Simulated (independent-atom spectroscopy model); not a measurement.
**X-ray reflectivity of SrTiO₃ / SiC**

Model calculation of the specular X-ray reflectivity by Parratt recursion with Névot-Croce roughness and Henke factors; no beam divergence or background; θ is the grazing angle of incidence, not 2θ. Photon energy 8047.8 eV; layers from the top.

```
 layer  density (g/cm³)  thickness (nm)  roughness of its top (nm)
SrTiO₃             5.06            44.3                       0.76
   SiC             3.21       substrate                       0.44
```

(θ (°), log₁₀ R): (0.070, -0.01), (0.090, -0.01), (0.110, -0.02), (0.130, -0.02), (0.150, -0.02), (0.170, -0.03), (0.190, -0.03), (0.210, -0.04), (0.230, -0.04), (0.250, -0.05), (0.270, -0.07), (0.290, -0.10), (0.310, -0.21), (0.330, -0.71), (0.350, -0.74), (0.370, -1.29), (0.390, -1.14), (0.410, -1.27), (0.430, -1.77), (0.450, -1.63), (0.470, -1.56), (0.490, -1.88), (0.510, -2.23), (0.530, -1.98), (0.550, -1.94), (0.570, -2.24), (0.590, -2.61), (0.610, -2.37), (0.630, -2.26), (0.650, -2.46), (0.670, -2.90), (0.690, -2.81), (0.710, -2.57), (0.730, -2.64), (0.750, -3.01), (0.770, -3.28), (0.790, -2.95), (0.810, -2.85), (0.830, -3.05), (0.850, -3.52)

The reflectivity stays below one half from 0.33° on. Away from its ends the grid shows 6 minima deeper than 0.02 in log₁₀ R, and log₁₀ R is -3.5 at 0.85°.
